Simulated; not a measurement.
The relaxed structure here is a generated cell of SnS: the first start was made by placing the elements on the sites of a structure type, and the end was not matched to a known phase here, so it may be hypothetical. Known forms of SnS include space group No. 62.

One stationary structure of SnS. Calculation: PBEsol (plane waves to 420 eV, PAW, scalar-relativistic).

```xyz
2
Lattice="3.7571 0.0000 0.0000 0.0000 1.8883 3.2716 0.0000 -1.8883 3.2716" Properties=species:S:1:pos:R:3 pbc="T T T"
Sn     1.8786     0.0000     6.0678
S      0.0000     0.0000     3.8870
```

Find the space group and the Wyckoff positions (tolerance 0.01 Å).

Space group P-6m2 (No. 187); a = b = 3.777 Å, c = 3.757 Å, α = β = 90.00°, γ = 120.00°

```
atom  site  symmetry       x       y       z
----  ----  --------  ------  ------  ------
Sn      1f      -6m2  0.6667  0.3333  0.5000
S       1c      -6m2  0.3333  0.6667  0.0000
```

This is the AFLOW prototype AB_hP2_187_d_a (B_h, as in WC).

Give the shortest distances between elements (the closest pairs, up to four, under 3.6 Å).

S–Sn 2.88 Å.

- Volume per atom: 23.21 Å³
- Density: 5.39 g/cm³
- Band gap: zero (metallic)
- Density of states at the Fermi level: about 0.27 states/eV/atom (0.05 eV Fermi–Dirac broadening, 12×14×14 k-mesh)

No spin polarisation in the result.

The run could not lose the symmetry of its start: the end is stationary, and may be a saddle point rather than a minimum.

It was reached from a disturbed copy of a Pmma (No. 51) cell (AFLOW prototype AB_oP4_51_e_f (B19, as in CdAu)), against which it lies -0.09 eV/atom.
